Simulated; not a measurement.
## Yb3PbO: Yb vacancy

Computed with a plane-wave PAW code (scalar-relativistic, PAW set soft_2): PBE, no spin polarisation, 420 eV cutoff, k-mesh 3×3×3.

The relaxed host crystal (no gap at this level of theory):

```
Yb Pb O
1.0
     4.84056    0.00000    0.00000
     0.00000    4.84056    0.00000
     0.00000    0.00000    4.84056
Yb Pb O
3 1 1
Cartesian
  0.0000 2.4203 2.4203
  2.4203 0.0000 2.4203
  2.4203 2.4203 0.0000
  0.0000 0.0000 0.0000
  2.4203 2.4203 2.4203
```

Supercell of 20 atoms, rows of the matrix [[-1,1,1],[1,-1,1],[1,1,-1]] times the cell vectors; Yb vacancy at (0.000, 0.500, 0.500) in fractions of the cell above. Atoms are relaxed at the host's cell, from a start shaken by 0.05 Å near the defect.

Distances from the empty Yb site (Å), by shell of the perfect crystal:

```
shell  perfect crystal  relaxed, charge 0
  2 O             2.42               2.53
```

| charge | gap of the cell on the mesh (eV) |
| --- | --- |
| 0 | 0.00 |

Formation energy of the neutral defect: 0.83 eV, taking atoms from and to the elements' standard states (no corrections for gases), so it belongs to those chemical potentials alone.

Caveats: 4f shell without a U, which puts 4f levels too near the Fermi level; small supercell, so energies and levels can be off by tenths of an eV; one random start near the defect, so other minima are possible.

Wall time of the runs, where recorded: PBE single point (20 atoms), 4.2 s; PBE cell relaxation (5 atoms), 5.8 s; PBE relaxation (19 atoms), 2 min. They ran on 8 threads of Intel Xeon Platinum 8488C (Sapphire Rapids). Each time covers all that its run computed. The machines were shared, and the program was a development build.
